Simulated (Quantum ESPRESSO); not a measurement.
## Kohn-Sham bands of NbN (P-6m2)

```yaml
crystal:
  lattice:
    - [2.97205, 0.00000, 0.00000]
    - [-1.48603, 2.57387, 0.00000]
    - [0.00000, 0.00000, 2.89967]
  atoms:
    - { symbol: Nb, position: [0.66667, 0.33333, 0.50000] }
    - { symbol: N, position: [0.33333, 0.66667, 0.00000] }
```

Cell from Materials Project (mp-2634), symmetrised, no further relaxation. COD (Crystallography Open Database) has the formula in 4 space groups, this one among them (matched by group alone). Computed values, not measurements, from LDA: Quantum ESPRESSO (norm-conserving PseudoDojo potentials, cutoff 68 Ry, no spin polarisation, no spin-orbit coupling) on a Γ-centred 12×12×10 mesh, then Wannier90. Density: 12×12×10 mesh, cold smearing 0.01 Ry.

### Question
List the Kohn-Sham levels between −8 and 3.0 eV relative to the Fermi level at the high-symmetry points, as a band run of pw.x on that density gives them (levels within 2 meV counted together).

### Answer
| point | k (reciprocal lattice) | levels (eV) |
|---|---|---|
| Γ | 0.000 0.000 0.000 | -4.09 (×2), -3.67, -2.30 |
| M | 0.500 0.000 0.000 | -7.07, -4.61, -3.08, -2.63, 2.35 |
| K | 0.333 0.333 0.000 | -6.30, -4.94, -4.59, 0.13, 0.83, 1.36, 2.16 |
| A | 0.000 0.000 0.500 | -7.73, -3.34 (×2), -0.21 (×2), 2.29, 2.93 (×2) |
| L | 0.500 0.000 0.500 | -6.45, -5.44, -5.15, 0.16 |
| H | 0.333 0.333 0.500 | -7.51, -5.80, -3.15, -0.18 |
